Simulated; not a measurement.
A: ZnS (wurtzite), a = b = 3.806 Å, c = 6.245 Å, α = β = 90.00°, γ = 120.00°
B: MgSe (wurtzite), a = 4.2219 Å, b = 4.2219 Å, c = 6.8147 Å, α = 90.00°, β = 90.00°, γ = 120.00°
C: NaYS$_{2}$ (space group R-3m), a = 3.976 Å, b = 3.976 Å, c = 19.858 Å, α = 90.00°, β = 90.00°, γ = 120.00°

Scan: energy over volume and axial ratio (atoms clamped). All come from one method, each on a k mesh of its own. All were relaxed with their symmetry unable to fall. NaYS2 is run without spin polarisation. This structure of MgSe comes from the Materials Project and wasn't matched to a measured cell, so whether it has been observed is unchecked; the measured ambient cells at hand have space group No. 225.

Q: Rank these by modulus against c/a change at fixed volume, (3/4V)·∂²E/∂(ln c/a)² (fitted) (lowest first), as r2SCAN (plane waves to 500 eV, PAW, scalar-relativistic) gives it.

A: C (33 GPa), B (44 GPa), A (74 GPa)

(A scan under strain: stresses follow from slopes of the energy per volume, elastic moduli from its curvatures.)
